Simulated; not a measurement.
Task: Name crystals whose computed values (DFT-r²SCAN with PAW potentials) fall in these windows: B₀ by P(V) fit (GPa) 68 to 94; gap (eV) 2.5 to 3.2; electron conductivity mass (mₑ) 0.73 to 0.97.

Result: 

| crystal | B₀ by P(V) fit (GPa) | gap (eV) | electron conductivity mass (mₑ) |
|---|---|---|---|
| Li2O2, P6_3/mmc (Li on 2a, Li on 2c, O on 4f) | 80.7 | 2.83 | 0.89 |
Others may fit too.

Standing as an ambient phase not checked: Li2O2, P6_3/mmc (Li on 2a, Li on 2c, O on 4f). The cell was relaxed under the symmetry of its start.

Potentials: the later of the program's two PAW sets.
